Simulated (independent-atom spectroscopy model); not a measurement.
# Th₃N₄: electron backscattering and penetration

Material: Th₃N₄, density 10.518 g/cm³ (from a cell in the Crystallography Open Database). Simulated by single-scattering Monte Carlo in a thick homogeneous target (6000 tracks per energy, so values carry statistical noise): Dirac partial-wave elastic cross sections of free atoms and continuous slowing down by the Joy-Luo formula, without straggling or secondary electrons. Tracks are followed down to 3 % of the beam energy or 100 eV, whichever is larger.

Beam tilt 60° from the normal.

```
beam (keV)  backscatter coefficient  mean exit energy / beam energy  depth holding 99 % of tracks (nm)  median deposition depth (nm)  radius holding 90 % of exits (nm)
         3                     0.57                            0.76                                 56                            13                                 32
        15                     0.62                            0.83                                570                           140                                310
        30                     0.64                            0.84                               1700                           440                                870
```

Run: 1.3 s of CPU time on 1 thread of Intel(R) Xeon(R) Processor @ 2.60GHz (shared host), peak memory 0.87 GiB.
